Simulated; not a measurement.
SiMo (CsCl type, space group No. 221) at seven volumes, DFT-PBEsol with PAW potentials, scaled uniformly. One row is withheld.

```
V (Å³/atom)  P (GPa)
-----------  -------
12.530         26.25
12.943         15.98
13.356          7.40
13.769          0.00
14.182         -6.41
14.596             ?
15.009        -16.33
```

Task: Fit the shown pressures and predict the withheld one.

Result: Third-order Birch–Murnaghan: P = (3/2)B₀(x^(7/2) − x^(5/2))[1 + (3/4)(B′ − 4)(x − 1)] with x = (V₀/V)^(2/3). Least squares on the six rows gives V₀ = 13.767 Å³/atom, B₀ = 227.6 GPa, B′ = 4.30. At V = 14.596, x = 0.9618 and P = -11.74 GPa. The run itself gave -11.86 GPa.

Space group Pm-3m (CsCl type). A made-up cell: these elements were put on the sites of a structure type; neither database checked (COD, Materials Project) lists it. Whether it is the stable phase at ambient conditions was not checked. The cell was relaxed with PBEsol under the symmetry of its start; whether a distortion lowers the energy is not shown. The run is not spin-polarised.

Potentials: the earlier of the program's two PAW sets. The files were generated under PBE; for other functionals the program regenerates the frozen cores, and for LDA and PBEsol the local potential too.
